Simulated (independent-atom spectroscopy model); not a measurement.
Simulated ion backscattering from a thin film (Rutherford cross sections with L'Ecuyer screening, mean atomic weights, no energy loss or resonances); ideal resolution, and atoms about as light as the ion give no peak. Conditions: 1.5 MeV ⁴He ions, scattering angle 150°.

Q: Which composition gives this spectrum?

| energy (keV) | relative intensity |
| --- | --- |
| 939 | 22.8 |
| 1193 | 20.4 |
| 1306 | 100.0 |
| 1323 | 56.6 |

In this model the signal per atom, relative to the largest, is 0.101 for the peak at 939, 0.361 for the peak at 1193, 0.884 for the peak at 1306, 1.00 for the peak at 1323.

A. Zn₂Ag₃SnS₆
B. ZnAg₂SnS₄
C. Zn₂Ag₂Sn₂S₃
D. Zn₂Ag₃SnS₄

A: B. Assignments: 939 S, 1193 Zn, 1306 Ag, 1323 Sn. Intensity over signal per atom gives S 22.8/0.101 ≈ 230, Zn 20.4/0.361 ≈ 57, Ag 100.0/0.884 ≈ 110, Sn 56.6/1.00 ≈ 57, in the ratio 4 : 1 : 2 : 1.
